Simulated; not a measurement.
PbS (rock salt)

```xyz
2
Lattice="0.0000 2.9514 2.9514 2.9514 0.0000 2.9514 2.9514 2.9514 0.0000" Properties=species:S:1:pos:R:3 pbc="T T T"
Pb     2.9514     2.9514     2.9514
S      0.0000     0.0000     0.0000
```

Equation-of-state scan: isotropic scaling of the cell above, V₀ being its volume. Symmetry pins the atoms to their sites.

Calculation: PBEsol (plane waves to 420 eV, PAW, scalar-relativistic). k mesh 10×10×10 (Γ-centred), Fermi-Dirac smearing 0.05 eV. The energy includes the smearing's −TS. Compression counts positive. PbS was relaxed with its symmetry unable to fall. Spin-orbit coupling is left out, though Pb is heavy. The relaxation of PbS began in P3_121 and ended in this group. ΔE is measured from the relaxed starting cell.

```json
[
 {"V (Å³/atom)": "23.137", "ΔE (meV/atom)": "57.2"},
 {"V (Å³/atom)": "23.780", "ΔE (meV/atom)": "30.7"},
 {"V (Å³/atom)": "24.422", "ΔE (meV/atom)": "13.0"},
 {"V (Å³/atom)": "25.065", "ΔE (meV/atom)": "3.1"},
 {"V (Å³/atom)": "25.708", "ΔE (meV/atom)": "0.0"},
 {"V (Å³/atom)": "26.350", "ΔE (meV/atom)": "2.9"},
 {"V (Å³/atom)": "26.993", "ΔE (meV/atom)": "11.0"},
 {"V (Å³/atom)": "27.636", "ΔE (meV/atom)": "23.8"},
 {"V (Å³/atom)": "28.278", "ΔE (meV/atom)": "withheld"}
]
```

Question: Fit a third-order Birch-Murnaghan form (E₀, V₀, B₀, B₀′ free) to the given rows and predict ΔE at V = 28.278.

Answer: Least squares on the 8 given rows: ΔE = E₀ + (9V₀B₀/16)·y²·[2 + (B₀′ − 4)y], y = (V₀/V)^(2/3) − 1, with V₀ = 25.706 Å³/atom, B₀ = 59.60 GPa (160.2 GPa = 1 eV/Å³; the term in eV is multiplied by 1000), B₀′ = 4.16, E₀ = 0.00 meV/atom; root-mean-square residual 0.02 meV/atom. At 28.278 the fit gives 40.6 meV/atom; the calculation gives 40.6 meV/atom, the same to the digits shown. For the pressure the fit gives -4.66 GPa against the computed -4.65 GPa.

(Under strain, the slope of the energy per volume gives the stress and its curvature an elastic modulus.)
